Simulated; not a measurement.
A: hypothetical PbTe (zinc blende), a = 7.2060 Å, b = 7.2060 Å, c = 7.2060 Å, α = 90.00°, β = 90.00°, γ = 90.00°
B: hypothetical Ag₂S (anti-fluorite), a = b = c = 6.0899 Å, α = β = γ = 90.00°
C: CeO2 (fluorite), a = b = c = 5.3981 Å, α = β = γ = 90.00°

Scan: energy against volume (even scaling of the relaxed cell, symmetry kept). One method and one kind of scan serve all of them; meshes and ranges differ. Ag2S was placed on the fluorite prototype; in this space group it isn't among the measured cells at hand, so it is a hypothetical phase, unless it forms under other conditions; the measured ambient cells at hand have space group No. 14. All were relaxed with their symmetry unable to fall. At this level the bands of Ag2S touch or barely overlap. CeO2 is run without spin polarisation. PbTe was placed on the zincblende prototype; in this space group it isn't among the measured cells at hand, so it is a hypothetical phase, unless it forms under other conditions; the measured ambient cells at hand have space group No. 225. Spin-orbit coupling is left out. The filling of the f shell was not checked against other fillings, so treat energies with care. (This holds for the magnetic or f-shell members.)

### Question
Order them by bulk modulus (fitted) (highest first) at the level PBEsol (plane waves to 420 eV, PAW, scalar-relativistic).

### Answer
C (192 GPa), B (82.1 GPa), A (27.3 GPa)

(A scan under strain: stresses follow from slopes of the energy per volume, elastic moduli from its curvatures.)
